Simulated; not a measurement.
Li4Ti3O8 — ¹⁷O NMR of the central transition

Cell: a computed structure from the Materials Project (it need not be an observed phase), taken as it stands.

Space group R-3m:H (No. 166); a = 5.9071, c = 14.3976 Å, γ = 120.00°.

```
site  Wyckoff  site symmetry       x       y       z
 Li1       9e           .2/m  0.1667  0.3333  0.3333
 Li3       3a            -3m  0.0000  0.0000  0.0000
  Ti       9d           .2/m  0.3333  0.1667  0.1667
  O8       6c             3m  0.0000  0.0000  0.2459
  O9      18h             .m  0.6394  0.8197  0.5744
```

One atom of each set is listed; the run and its k-mesh use a cell of 15 atoms with edges of 5.89, 5.89, 5.89 Å.

Computed with an electronic-structure code: DFT, r2SCAN, plane waves and PAW, scalar-relativistic, 500 eV cutoff, Γ-centred 5×5×5 k-points, Fermi–Dirac smearing 0.02 eV.

¹⁷O has I = 5/2 and Q = -25.58 mb (Pyykkö 2018); at 23.5 T its Larmor frequency is ν₀ = 135.7 MHz. Only the quadrupole interaction is simulated: positions count from each site's isotropic chemical shift, and J coupling is left out, as are shift anisotropy and dipolar coupling, which fast spinning averages.

Task: Give C_Q, η, the quadrupolar product P_Q = |C_Q|(1 + η²/3)^½, the second-order isotropic shift and the breadth of the pattern (fast magic-angle spinning) for each O site.

Result: 

| site | first shell | C_Q (MHz) | η | P_Q (MHz) | δ_QIS (ppm) | breadth (kHz) |
| --- | --- | --- | --- | --- | --- | --- |
| O8 | 3 Ti at 2.05 Å, 3 Li at 2.12 Å | 0.654 | 0.00 | 0.654 | -0.139 | 0.0405 |
| O9 | 2 Ti at 1.96 Å, 3 Li at 2.05–2.22 Å | 2.65 | 0.03 | 2.65 | -2.29 | 0.672 |

δ_QIS = −(ν_Q²/30ν₀²)[I(I+1) − 3/4](1 + η²/3) × 10⁶ ppm with ν_Q = 3|C_Q|/[2I(2I−1)]; it falls as 1/B₀² in ppm, and the breadth as 1/B₀ in kHz.

An axis of threefold or higher order runs through O8, so V_zz lies along it and η is zero.

At this cell the r2SCAN pressure is -6 GPa, so with r2SCAN the cell would shrink if it were relaxed. The entry's cell may itself be off. The largest force is 0.4 eV/Å, so the atoms aren't at the calculated equilibrium and relaxing them would move these values.

Hardware: 1 thread of AMD EPYC 7R43 64-Core Processor (Zen 3) (x86_64; 44 cores open to the job, memory cap 2.5 GiB, no GPU), a shared host with a load of 0.3 a core. Wall time 29 s, CPU time 29 s, peak memory 0.96 GiB.
